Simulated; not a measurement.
Input file for the program:

Input:
```yaml
crystal:
  lattice:
    - [-1.6059871434, 1.6059871434, 3.9033670712]
    - [1.6059871434, -1.6059871434, 3.9033670712]
    - [1.6059871434, 1.6059871434, -3.9033670712]
  atoms:
    - { symbol: Si, position: [0.3348188329, 0.3348188329, 0.0] }
    - { symbol: Si, position: [0.6651811671, 0.6651811671, 0.0] }
    - { symbol: W, position: [0.0, 0.0, 0.0] }
kpoints:
  mp_grid: { grid: [18, 18, 18] }
  band_path:
    path:
      - [[0.0, 0.0, 0.0], [0.0, 0.0, 0.5], [0.25, 0.25, 0.25], [0.0, 0.5, 0.0], [0.0, 0.0, 0.0], [0.5, 0.5, -0.5], [0.2923199698, 0.7076800302, -0.2923199698]]  # Γ-X-P-N-Γ-M-S
      - [[-0.2923199698, 0.2923199698, 0.2923199698], [0.0, 0.0, 0.0]]  # S_0-Γ
      - [[0.0, 0.0, 0.5], [-0.0846399396, 0.0846399396, 0.5]]  # X-R
      - [[0.5, 0.5, -0.0846399396], [0.5, 0.5, -0.5]]  # G-M
    npoints: 12
hamiltonian:
  xc: r2scan
  pseudopotentials: { paw: { folder: ./paw }, kind: paw }
scf:
  n_extra_bands: 8
  convergence: { dr2_threshold: 0.0000000001 }
  occupations: { method: gaussian, width: 0.05 }
checkpoint: { write: metal.run }
output:
  forces: true
  stress: true
  eigenvalues: true
  cutoff_correction: 700 eV
  dos:
    e_range: [-15.0, 12.0]
    de: 0.05
    nscf_kmesh: { grid: [27, 27, 27] }
    projected: { site_lists: { cell: [Si, W] } }
```

Output (shortened):

```
Pseudopotential: Si, paw, valence charge 4
Pseudopotential: W, paw, valence charge 14
Functional definition: r2SCAN
Crystal: 3 atoms, lattice volume = 40.270 Å³
Basis set: ecut = 500 eV, 1023 PW (Γ), exchange–correlation on 144×144×144 points (64 copies of the dense FFT grid, shifted against one another)
Bands: 19, of which v1, the nominal top of the filled ones, is band 11 counted from 1 (10 counted from 0)
Symmetry: 16 space group operations
Space group: I4/mmm (ITA 139), of the structure as read, at distance tolerance 3.4e-5 Å
k-points: 480 of 5832
SCF iter   1: F=—  HF=-11677.247853 eV  |F-HF|=—  |Δ(HF+E_count)|=         —  Δρ=4.69e-2  dr2=7.79e-1  dr2_τ=4.57e-2  ethr=3.10e-3  ⟨swp⟩=6.0  Hψ=54339  notcnv=0  defer=70
preconditioner: auto → Kerker (q_TF=auto, 2.467 Å⁻¹)
SCF iter   2: F=—  HF=-11677.315289 eV  |F-HF|=—  |Δ(HF+E_count)|=   6.74e-2  Δρ=2.85e-2  dr2=2.47e-1  dr2_τ=1.12e-2  ethr=3.10e-3  ⟨swp⟩=2.0  Hψ=15796  notcnv=0  defer=996
SCF iter   3: F=—  HF=-11677.314837 eV  |F-HF|=—  |Δ(HF+E_count)|=   4.52e-4  Δρ=5.69e-3  dr2=1.13e-2  dr2_τ=9.35e-4  ethr=1.12e-3  ⟨swp⟩=3.0  Hψ=15664  notcnv=0  defer=1005
SCF iter   4: F=—  HF=-11677.315668 eV  |F-HF|=—  |Δ(HF+E_count)|=   8.31e-4  Δρ=6.70e-4  dr2=1.24e-4  dr2_τ=1.21e-5  ethr=5.13e-5  ⟨swp⟩=2.0  Hψ=14309  notcnv=0  defer=1005
SCF iter   5: F=—  HF=-11677.315885 eV  |F-HF|=—  |Δ(HF+E_count)|=   2.17e-4  Δρ=2.04e-4  dr2=1.95e-5  dr2_τ=1.70e-6  ethr=5.65e-7  ⟨swp⟩=2.0  Hψ=12911  notcnv=0  defer=1005
SCF iter   6: F=—  HF=-11677.315905 eV  |F-HF|=—  |Δ(HF+E_count)|=   1.91e-5  Δρ=7.07e-5  dr2=1.86e-6  dr2_τ=1.81e-7  ethr=8.87e-8  ⟨swp⟩=2.0  Hψ=11432  notcnv=0  defer=1005
SCF iter   7: F=—  HF=-11677.315910 eV  |F-HF|=—  |Δ(HF+E_count)|=   5.20e-6  Δρ=1.24e-5  dr2=5.81e-8  dr2_τ=5.90e-10  ethr=8.47e-9  ⟨swp⟩=2.0  Hψ=12258  notcnv=0  defer=1005
SCF iter   8: F=—  HF=-11677.315910 eV  |F-HF|=—  |Δ(HF+E_count)|=   8.47e-8  Δρ=2.46e-6  dr2=3.70e-9  dr2_τ=3.21e-10  ethr=2.64e-10  ⟨swp⟩=2.0  Hψ=11523  notcnv=0  defer=1005
SCF iter   9: F=-11677.315910 eV  HF=-11677.315910 eV  |F-HF|=2.36e-11  |Δ(HF+E_count)|=  1.64e-11  Δρ=3.13e-7  dr2=2.13e-11  dr2_τ=1.27e-12  ethr=1.00e-12  ⟨swp⟩=8.7  Hψ=46628  notcnv=0
SCF 1 converged in 9 iterations: F = -11677.315910 eV  dr2 = 2.13e-11
NSCF: frozen V_eff on 112 k-points
NSCF: frozen V_eff on 1470 k-points
SCF converged after 9 iterations
Free energy (F): -11677.315910 eV
Harris-Foulkes:  -11677.315910 eV  (|F-HF|=2.36e-11)
Internal energy: -11677.315602 eV  (E = F + TS)
E sigma→0 (E₀):  -11677.315756 eV
Entropy (-TS):   -0.000308 eV (-0.103 meV/atom)
Estimated correction to a cutoff of 700 eV: -0.003926 eV
Fermi energy:    16.729590 eV
--- Per-component energies (eV) ---
  E_band       = -96.690138
  E_kinetic    = 514.018814
  E_local      = -881.479195  (includes V_loc(G=0)·N_el)
  E_nonlocal   = 17.259266
  E_hartree    = 385.172304
  E_xc         = -360.205426
  E_vxc        = -361.728585  (∫ρ·V_xc dr)
  E_paw        = -9644.420376  (= ΣΔE_a)
  E_vpaw       = -172.968475  (= ΣTr[D̂ρ^β])
  E_aug_tail   = 0.000090  (compensation charges beyond the density's cutoff)
  E_vtau       = 17.863399  (kinetic-family band-sum trace: ∫τ·v_τ [+ j·A + Jᵃ·Aᵃ] dr)
  E_ewald      = -1706.920059
  E_core_change = -0.741020  (= ΣΔE_core)
  E_smearing   = -0.000308  (= −TS)
  E_closure    = 0.000000  (closes the sum)
  Σ components = -11677.315910   (vs F -11677.315910, Δ=0.00e0)
  [band-id]    e_kinetic+e_local+e_nonlocal+2·e_hartree+e_vxc+e_vpaw+e_augmentation_tail+e_vtau = -96.690077   (vs E_band -96.690138, Δ=6.13e-5)
--- Forces (eV/Å), atoms counted from 1 ---
  atom   1  Si     0.00000000     0.00000000    -0.00164967
  atom   2  Si     0.00000000     0.00000000     0.00164967
  atom   3  W      0.00000000     0.00000000     0.00000000
  max |Σ_I F_I| component: 5.55e-17 eV/Å
--- Stress (GPa, compression-positive) ---
        0.003945       0.000000       0.000000
        0.000000       0.003945       0.000000
        0.000000       0.000000      -0.013309
  P = ⅓ Tr σ = -0.0018 GPa (-0.018 kbar)
--- Band table (eV; the first three rows and the last of 480) ---
  k-point 0: bands = ["-58.9797", "-22.6269", "-22.5943", "-22.5943", "1.8222", "9.4480", "12.8813", "13.2984", "13.6490", "13.6490", "17.2999", "19.7491", "19.8579", "19.9040", "19.9040", "21.7005", "22.7241", "22.7241", "26.1732"]
  k-point 1: bands = ["-58.9792", "-22.6255", "-22.6014", "-22.6004", "1.9286", "9.5437", "12.4793", "13.3151", "13.3744", "14.0611", "16.7586", "19.5905", "19.9910", "20.0354", "20.1828", "21.7052", "22.8173", "23.0508", "26.6994"]
  k-point 2: bands = ["-58.9777", "-22.6215", "-22.6215", "-22.6181", "2.2429", "9.8135", "11.9232", "12.7174", "13.3708", "14.5835", "15.5975", "19.3820", "20.2206", "20.2911", "20.8348", "21.5959", "23.2546", "23.7635", "27.0313"]
  k-point 479: bands = ["-58.9795", "-22.6480", "-22.5960", "-22.5960", "4.2641", "5.0311", "12.7321", "14.0301", "15.7472", "15.7472", "16.1667", "16.1667", "17.4904", "21.6202", "22.2788", "23.3884", "25.0708", "25.7202", "25.7202"]
```

Cost: roughly 90 core-seconds on shared cores.

The cell was relaxed with r²SCAN under the symmetry of its start; of distortions, only those at the zone centre were tested. The run is not spin-polarised. Spin–orbit coupling is left out wherever it is not named.

Potentials: the earlier of the program's two PAW sets. The files were generated under PBE; for other functionals the program regenerates the frozen cores, and for LDA and PBEsol the local potential too.

The program is a plane-wave DFT code.
